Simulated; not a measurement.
Te₂Rh in space group P-3m1 (No. 164; Rh on 1a, Te on 2d) under volume change, the unnamed program at the LDA level (PAW), shape and atoms relaxed at each volume.

```json
[
 {"V (Å³/atom)": "20.828", "E − E(relaxed) (meV/atom)": "51.2", "P (GPa)": "8.99"},
 {"V (Å³/atom)": "21.515", "E − E(relaxed) (meV/atom)": "20.9", "P (GPa)": "5.31"},
 {"V (Å³/atom)": "22.201", "E − E(relaxed) (meV/atom)": "(withheld)", "P (GPa)": "(withheld)"},
 {"V (Å³/atom)": "22.888", "E − E(relaxed) (meV/atom)": "0.0", "P (GPa)": "0.00"},
 {"V (Å³/atom)": "23.575", "E − E(relaxed) (meV/atom)": "3.9", "P (GPa)": "-1.75"},
 {"V (Å³/atom)": "24.261", "E − E(relaxed) (meV/atom)": "(withheld)", "P (GPa)": "(withheld)"},
 {"V (Å³/atom)": "24.948", "E − E(relaxed) (meV/atom)": "28.5", "P (GPa)": "-3.60"}
]
```

Task: Some entries are withheld; supply them.

Result: 
- 24.261, E − E(relaxed) (meV/atom): 14.3
- 24.261, P (GPa): -2.98
- 22.201, E − E(relaxed) (meV/atom): 4.8
- 22.201, P (GPa): 2.34

Task: What does a third-order Birch–Murnaghan fit give for V₀, B₀ and B′?

Result: V₀ = 22.90 Å³/atom, B₀ = 64.3 GPa, B′ = 8.8.

The workflow started from an entry of the Crystallography Open Database (COD), which files this formula under 2 space groups. Its standing as an ambient phase is unchecked. The cell was relaxed with LDA under the symmetry of its start; whether a distortion lowers the energy is not shown. No spin polarisation was allowed. A crystal of weakly bound layers computed without a dispersion correction: the cell and the soft elastic constants depend strongly on that. Spin–orbit coupling is left out wherever it is not named.

Potentials: the later of the program's two PAW sets.
